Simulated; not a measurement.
CaF₂ (fluorite, Fm-3m), a = 5.5108 Å, b = 5.5108 Å, c = 5.5108 Å, α = 90.00°, β = 90.00°, γ = 90.00°; the first relaxation ran in the conventional cubic cell (four formula units), from a start of lower symmetry with atoms well off their fluorite sites, so it took a long path to this structure; all later steps ran in the primitive cell with 3 atoms.

A property workflow with the unnamed program at the PBE level (PAW), all on one shared machine, so costs are rough. They are CPU times relative to one bare SCF run of the primitive cell on the 9×9×9 mesh.

```csv
step,"k-mesh, cutoff",relative cost
first relaxation (coarse mesh),"5×5×5, 420 eV",[?]
final relaxation,"9×9×9, 420 eV",[?]
"SCF, bands and DOS","9×9×9, 420 eV",5
effective masses,"9×9×9, 420 eV",1
six volumes for the equation of state,"9×9×9, 420 eV",6
```

Task: Estimate the withheld costs.

Result: 
- final relaxation, relative cost: 2
- first relaxation (coarse mesh), relative cost: 200

The final relaxation kept the symmetry of its start.

Potentials: the earlier of the program's two PAW sets.
